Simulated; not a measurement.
Values for one crystal, relaxed and computed with PBE in a plane-wave PAW code; other levels are named.

| Item | Result |
|---|---|
| Volume per atom | 8.34 Å³ |
| Electronic character | metallic (no gap) |
| Bulk modulus (Birch–Murnaghan fit) | 244 GPa |
| Pressure derivative B′ | 4.5 |
| Density of states at the Fermi level | 0.19 states/eV per atom (mean over ±0.08 eV) |
| Formation energy from the elements (no fitted shifts) | 0.53 eV/atom |

Problem. Pick the material that matches.
A) SiC, rock salt
B) ScSi, CsCl type
C) WC, P-6m2 (W on 1a, C on 1f)
D) SiNi, Pnma (Si on 4c, Ni on 4c)

Solution. A, SiC, rock salt

Space group Fm-3m (rock salt). This is a known high-pressure phase of the composition, computed here at zero pressure and temperature. Symmetry was held in the PBE relaxation; its stability against distortions is not shown here. Its formation energy is positive at this level, so the cell may be metastable or incomplete. The references are the lowest solids computed at this level, not always the standard phases.

Potentials: the earlier of the program's two PAW sets.
